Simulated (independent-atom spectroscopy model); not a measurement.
# ErAl₄Ni: electron backscattering and penetration

Material: ErAl₄Ni, density 5.525 g/cm³ (from a DFT-relaxed cell). Monte Carlo simulation with 6000 electron tracks, free-atom Dirac elastic cross sections and the Joy-Luo stopping power; no straggling, secondaries or channelling.

Beam tilt 0° from the normal.

| beam (keV) | backscatter coefficient | mean exit energy / beam energy | depth holding 99 % of tracks (nm) | median deposition depth (nm) | radius holding 90 % of exits (nm) |
| --- | --- | --- | --- | --- | --- |
| 2 | 0.32 | 0.70 | 50 | 15 | 24 |
| 3 | 0.31 | 0.69 | 88 | 27 | 43 |
| 10 | 0.34 | 0.69 | 550 | 170 | 300 |

Run: 0.59 s of CPU time on 1 thread of Intel(R) Xeon(R) Processor @ 2.60GHz (shared host), peak memory 0.87 GiB.
